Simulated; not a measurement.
## PtSe2: one input, then a changed one

The cell comes from COD entry 9009117, which wasn't checked; take it as a given geometry. Its inner coordinates are ideal values, not refined ones.

First run: DFT, PBE, PAW with the program's default frozen-core files, scalar-relativistic.

Command: `dft run input.yaml --threads 1 --pin off --max-ram 3072MiB --backend cpu --events-out ev --progress --plain --runs-dir out` The run took about 28 s on 1 thread of a shared machine.

```yaml
crystal:
  lattice:
    - [3.7240006046, 0.0, 0.0]
    - [-1.8620003023, 3.2250791273, 0.0]
    - [0.0, 0.0, 5.062]
  atoms:
    - { symbol: Pt, position: [0.0, 0.0, 0.0] }
    - { symbol: Se, position: [0.3333333333, 0.6666666667, 0.25] }
    - { symbol: Se, position: [0.6666666667, 0.3333333333, 0.75] }
kpoints:
  mp_grid: { grid: [10, 10, 7] }
  band_path:
    path:
      - [0.0, 0.0, 0.0]
      - [0.5, 0.0, 0.0]
      - [0.3333333333, 0.3333333333, 0.0]
      - [0.0, 0.0, 0.0]
      - [0.0, 0.0, 0.5]
      - [0.5, 0.0, 0.5]
      - [0.3333333333, 0.3333333333, 0.5]
      - [0.0, 0.0, 0.5]
      - [0.5, 0.0, 0.5]
    npoints: 14
scf:
  occupations: { method: fermi_dirac, width: 0.05 }
hamiltonian:
  xc: pbe
  pseudopotentials: { kind: paw }
output:
  forces: true
  stress: true
  eigenvalues: true
  efg: { contact_densities: true }
  populations: true
  bader: true
  dos: { projected: true, de: 0.2, e_range: [-14, 8] }
  write_density: true
  write_potential: true
  elf: true
  volumetric_format: npy
```

Result: converged; pressure 7.31 GPa; largest force 0.564 eV/Å; no gap on the k mesh; 6 SCF iterations.

No spin–orbit coupling, which matters for the heavy atoms here.

The input is then changed:

```diff
@@ -9,5 +9,5 @@
     - { symbol: Se, position: [0.6666666667, 0.3333333333, 0.75] }
 kpoints:
-  mp_grid: { grid: [10, 10, 7] }
+  mp_grid: { grid: [5, 5, 4] }
   band_path:
     path:
@@ -24,7 +24,9 @@
 scf:
   occupations: { method: fermi_dirac, width: 0.05 }
+  algorithm: direct_min
 hamiltonian:
   xc: pbe
   pseudopotentials: { kind: paw }
+  hubbard: { sites: [{ species: Pt, l: d, u_eff: 2.0 }], double_counting: amf }
 output:
   forces: true
@@ -33,9 +35,3 @@
   efg: { contact_densities: true }
   populations: true
-  bader: true
-  dos: { projected: true, de: 0.2, e_range: [-14, 8] }
-  write_density: true
-  write_potential: true
-  elf: true
-  volumetric_format: npy
```

(1) Predict the outcome of the changed run.

## Answers

(1) It converged; pressure 7.44 GPa; largest force 0.538 eV/Å; no gap on the k mesh; 9 SCF iterations.
